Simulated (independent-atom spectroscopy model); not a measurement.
Model calculation of the angle-resolved photoelectron peak ratio of a uniform film on a substrate, with effective attenuation lengths from TPP-2M inelastic mean free paths (nominal band gaps) corrected for elastic scattering by the single-scattering albedo, Dirac-Hartree-Slater cross sections, magic-angle geometry in the dipole approximation. Angles are from the surface normal. Film ZnSe (5.12 g/cm³) on SiO₂ (2.2 g/cm³), photon energy 9251.7 eV, peaks Se 2s (film) and Si 1s (substrate).

Attenuation lengths: 9.54 nm for the film peak in the film, 9.33 nm for the substrate peak in the film and 15.2 nm in the substrate.

Question: The model is R = R∞·[1 − exp(−d/(L_f cos θ))]/exp(−d/(L_s cos θ)), with L_f and L_s the lengths of the film and substrate peaks in the film, and R∞ = 0.9617 the ratio of the two bulk signals. How thick is the film?

```
emission angle (°)  film/substrate ratio
                 0                 0.933
                10                 0.953
                20                  1.02
                30                  1.14
                40                  1.37
                45                  1.55
                50                  1.81
                55                  2.19
```

Answer: d = 6.4 nm. At normal emission 1 − exp(−d/L_f) = 0.489 and exp(−d/L_s) = 0.504, which gives R ≈ 0.933.
